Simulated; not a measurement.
Y:
```yaml
crystal:
  lattice:
    - [3.44746, 0.00000, 0.00000]
    - [-1.72373, 2.98559, 0.00000]
    - [0.00000, 0.00000, 26.00000]
  atoms:
    - { symbol: Y, position: [0.00000, 0.00000, 0.50000] }
```
The run is spin-polarised; directions of the spins, atom by atom: ↑.
The layer is periodic in x and y and isolated along z.

Relaxed with r²SCAN+D4.

Task: All from r²SCAN+D4 in a plane-wave PAW code, unless another level is named. Give the electronic character.

Result: metallic.

Task: What about the work function?

Result: 3.57 eV.

Space group P6/mmm (flat triangular-type). The layer was typed in or built on a layer type; whether it exists free-standing was not checked. It is flat by the symmetry kept. The r²SCAN+D4 relaxation kept the symmetry of its start; whether a distortion lowers the energy is not shown. Spin order of the final state: ferromagnetic, chosen from 2 collinear starts compared on coarse meshes (ties went to the first, and starts can fall back to one state), not a proven ground state. Other orbital occupations within this spin state were not tried. The pairwise dispersion correction was not fitted to metals.

Potentials: the later of the program's two PAW sets.
